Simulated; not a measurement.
Energy ranking of PrCrSb3 structures

All numbers below come from DFT PBE, scalar-relativistic, plane waves, PAW, and for the lanthanide a 4f-in-core norm-conserving potential. All cells share a 660 eV cutoff and Γ-centred k meshes spaced at most about 0.3 Å⁻¹ (about 0.25 or finer for metals, 2π included). Spin is collinear.

Energies over the elements count from the elements' standard structures at the same level, with no fitted energy shifts.

Temperature and zero-point effects are left out. The comparison covers the computed candidates alone. Spin–orbit coupling, which can matter for Sb, is left out. The magnetic state reached may not be the lowest.

Invented guesses were relaxed alike, and ends that match in structure, energy and magnetic state were merged. ΔE counts from the first row. Coordination counts Sb atoms around Cr and Pr (those within 1.25 times the shortest such distance or 1.15 times the sum of covalent radii, 1.27 where that leaves under three; the shortest distance is added where it exceeds 1.18 times the sum of covalent radii). The ends were matched against large subsets of the Crystallography Open Database and the Materials Project, so a missing match doesn't prove that a structure is unreported.

```tsv
#	reached from	type and space group	atoms	Å³/atom	coordination	ΔE (meV/atom)	gap on mesh (eV)	moments	in databases
1	KNbO3 type (Pm-3m)	cubic perovskite, Pm-3m (No. 221)	5	28.0	Pr 12, Cr 6	0	0.00	parallel, 2.6 μB	no match
2	random cell	P6/mmm (No. 191)	5	33.3	Pr 12, Cr 6	457	0.00	parallel, 2.9 μB	no match
3	random cell	P6/mmm (No. 191)	5	41.3	Pr 6, Cr 12 from 4.3 Å	640	0.00	parallel, 4.2 μB	no match
```

The lowest: Space group Pm-3m (No. 221), cubic, a = 5.191 Å. Pr is surrounded by 12 Sb at 3.67 Å; Cr has 6 Sb at 2.60 Å; around Sb lie 2 Cr at 2.60 Å, 4 Pr at 3.67 Å and 8 Sb at 3.67 Å. Its energy over the elements is 0.00 eV/atom. The formation energy is too near zero to say whether this cell lies below the elements. An observed structure of this formula, if there is one, may be missing.

```cif
data_structure
_symmetry_space_group_name_H-M 'Pm-3m'
_symmetry_Int_Tables_number 221
_cell_length_a 5.1905
_cell_length_b 5.1905
_cell_length_c 5.1905
_cell_angle_alpha 90.000
_cell_angle_beta 90.000
_cell_angle_gamma 90.000
_cell_volume 139.84
loop_
_atom_site_label
_atom_site_type_symbol
_atom_site_symmetry_multiplicity
_atom_site_Wyckoff_symbol
_atom_site_fract_x
_atom_site_fract_y
_atom_site_fract_z
_atom_site_occupancy
Pr1 Pr 1 a 0.00000 0.00000 0.00000 1
Cr1 Cr 1 b 0.50000 0.50000 0.50000 1
Sb1 Sb 3 c 0.00000 0.50000 0.50000 1
```

The second: Space group P6/mmm (No. 191), hexagonal, a = 6.056 Å, c = 5.245 Å. Around Pr lie 2 Cr at 2.62 Å and 12 Sb at 4.01 Å; Cr is surrounded by 2 Pr at 2.62 Å and 6 Sb at 3.03 Å; around Sb lie 4 Sb at 3.03 Å and 2 Cr at 3.03 Å. Counting Sb atoms around Cr and Pr, the first and the second both have Pr 12, Cr 6. The second holds Sb–Sb nets (shortest 3.03 Å); in the first the shortest Sb–Sb distance is 3.67 Å. Cells relaxed within their symmetry can be saddle points.

```cif
data_structure
_symmetry_space_group_name_H-M 'P6/mmm'
_symmetry_Int_Tables_number 191
_cell_length_a 6.0559
_cell_length_b 6.0559
_cell_length_c 5.2450
_cell_angle_alpha 90.000
_cell_angle_beta 90.000
_cell_angle_gamma 120.000
_cell_volume 166.59
loop_
_atom_site_label
_atom_site_type_symbol
_atom_site_symmetry_multiplicity
_atom_site_Wyckoff_symbol
_atom_site_fract_x
_atom_site_fract_y
_atom_site_fract_z
_atom_site_occupancy
Pr1 Pr 1 b 0.00000 0.00000 0.50000 1
Cr1 Cr 1 a 0.00000 0.00000 0.00000 1
Sb1 Sb 3 f 0.50000 0.00000 0.00000 1
```

Some types were kept out of the candidates beforehand, so the set may lack a known form.

The lanthanide is trivalent by construction, without f bands, f moments or other valences. The reference runs of the other elements, and any phases without the lanthanide, used 420 eV, which shifts energies against them by under 10 meV/atom. The lanthanide's reference is the lowest of its hcp, dhcp and fcc cells.
